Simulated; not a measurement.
A starting guess for AlN:

```
CELL_PARAMETERS angstrom
      2.48652     0.00000     0.00000
      0.00000     2.48652     0.00000
      0.00000     0.00000     2.48652
ATOMIC_POSITIONS crystal
  Al 0.00000 0.00000 0.00000
  N  0.50000 0.50000 0.50000
```

Question: What pressure does the unnamed program at the PBE level (PAW) find here?

Answer: 39.0 GPa.

Question: Cell and atoms are relaxed under the start's symmetry. What changes?

Answer: The volume grows by 16.0 % and the energy changes by -132 meV/atom; space group Pm-3m. Structure at the end of this first relaxation, on a coarse k-mesh:
```
CELL_PARAMETERS angstrom
      2.61282     0.00000     0.00000
      0.00000     2.61282     0.00000
      0.00000     0.00000     2.61282
ATOMIC_POSITIONS crystal
  Al 0.00000 0.00000 0.00000
  N  0.50000 0.50000 0.50000
```

The cell is a constructed one: a structure type filled with these elements; neither database checked (COD, Materials Project) lists it. It is not the phase usual at ambient conditions (wurtzite, space group No. 186). The cell was relaxed with PBE under the symmetry of its start; whether a distortion lowers the energy is not shown.

Potentials: the later of the program's two PAW sets.
